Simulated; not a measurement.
VBiO₄:
```xyz
12
Lattice="-3.6520 3.6520 3.2023 3.6520 -3.6520 3.2023 3.6520 3.6520 -3.2023" Properties=species:S:1:pos:R:3 pbc="T T T"
V      3.6520     0.0000     1.6012
V      0.0000     0.0000     3.2023
Bi     0.0000     0.0000     0.0000
Bi     0.0000     3.6520     1.6012
O      2.3290     3.6520     1.0892
O      3.6520    -1.3230     2.6903
O      1.3230     0.0000     4.2915
O      3.6520     1.3230     2.6903
O      2.3290     0.0000     0.5120
O      0.0000     1.3230     2.1132
O      4.9750     0.0000     0.5120
O      3.6520     2.3290    -1.0892
```

Relaxed with PBEsol. Special points in fractions of this cell's reciprocal vectors: Γ (0.000, 0.000, 0.000); X (0.000, 0.000, 0.500); M (-0.500, 0.500, 0.500); Z (0.442, 0.442, -0.442); Z0 (-0.442, 0.558, 0.442); P (0.250, 0.250, 0.250); N (0.000, 0.500, 0.000).

List the band energies nearest the valence-band maximum at these points for DFT-PBEsol with spin–orbit coupling with PAW potentials.

In eV from the valence-band maximum; about four levels below and three above (degenerate sets whole), none deeper than 8.9 eV; points with the same levels are listed once.

```csv
k,below,above
Γ,-0.82 -0.82 -0.58 -0.58,2.93 2.93 3.33 3.33
X,-0.67 -0.67 -0.67 -0.67,2.98 2.98 2.98 2.98
M,-0.80 -0.80 -0.80 -0.80,2.92 2.92 2.92 2.92
Z,-1.11 -1.11 -0.41 -0.41,2.72 2.72 2.97 2.97
P,-0.36 -0.36 -0.33 -0.33,2.52 2.52 2.65 2.65
N,-0.71 -0.71 -0.20 -0.20,2.42 2.42 2.82 2.82
```

Space group I4_1/amd. The first step of the workflow began from a Materials Project structure, measured or hypothetical; the Crystallography Open Database files this formula in space group No. 141, but the cells were not matched. It is the tetragonal zircon-type form, not the monoclinic phase usual at ambient conditions (clinobisvanite). The PBEsol relaxation kept the symmetry of its start; whether a distortion lowers the energy is not shown. No spin polarisation was allowed. No Hubbard U is applied.

Potentials: the later of the program's two PAW sets.
